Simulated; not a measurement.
One crystal and one scan (frozen-phonon scan) at two levels, r2SCAN (plane waves to 500 eV, PAW, scalar-relativistic) and PBE (plane waves to 420 eV, PAW, scalar-relativistic), each from its own relaxed cell and on its own mesh. The cell shown is that of r2SCAN.

Relaxed ZrN (rock salt):

```yaml
crystal:
  lattice:
    - [0.00000, 4.58649, 4.58649]
    - [2.29325, 2.29325, 4.58649]
    - [2.29325, 2.29325, 0.00000]
  atoms:
    - { symbol: N, position: [0.00000, 0.00000, 0.00000] }
    - { symbol: N, position: [0.50000, 0.00000, 0.00000] }
    - { symbol: Zr, position: [0.00000, 0.50000, 0.50000] }
    - { symbol: Zr, position: [0.50000, 0.50000, 0.50000] }
```

The atoms are displaced by Q × the pattern below (from a DFPT mode at X = (0.5, 0.5, 0.0), largest move 1; Q in Å), at fixed cell. It is one choice among 2 degenerate patterns. (q is in reciprocal vectors of the primitive cell; the cell shown is doubled to hold the pattern.)

```
atom      x       y      z
----  -----  ------  -----
N1    0.000  -0.505  0.000
N2    0.000   0.505  0.000
Zr3   0.000   1.000  0.000
Zr4   0.000  -1.000  0.000
```

The PAW data are the program's earlier set. ZrN is run without spin polarisation. ZrN was relaxed with its symmetry unable to fall. With partly filled bands, energies and forces of such displacements shift with the k mesh and the smearing. Percentages come from the unrounded values. Both scans cover Q from -0.180 to 0.180 Å.

Results of r2SCAN:

| Property | Value |
|---|---|
| Lattice constant a (Å) | 4.586 |
| Energy at Q = 0.180 Å (meV/cell) | 451 |
| Harmonic wavenumber from the curvature (finite differences) (cm⁻¹ (negative: imaginary)) | 201 |
| Space group of the distorted cell | Cmcm (No. 63), lowered from Fm-3m |
| Symmetry of the curve | even: the same for both signs |
| Shape of the curve | a single well with its minimum at or next to zero displacement |

**Question.** Estimate the PBE values.

**Answer.** 
```json
[
 {"quantity": "Lattice constant a (Å)", "PBE": "4.595", "r2SCAN − PBE": "-0.009 (-0.2 %)"},
 {"quantity": "Energy at Q = 0.180 Å (meV/cell)", "PBE": "432", "r2SCAN − PBE": "+19 (+4.4 %)"},
 {"quantity": "Harmonic wavenumber from the curvature (finite differences) (cm⁻¹ (negative: imaginary))", "PBE": "196", "r2SCAN − PBE": "+5 (+3 %)"}
]
```

r2SCAN gives the higher value for: energy at Q = 0.180 Å; harmonic wavenumber from the curvature. They agree on: lattice constant a (within 0.2 %). Both give the same space group of the distorted cell: Cmcm (No. 63), lowered from Fm-3m. Neither level is exact: the differences show how much the result hangs on the functional.

(For displaced atoms, the force is minus the slope of the energy, and its curvature is a force constant, which sets phonon frequencies.)
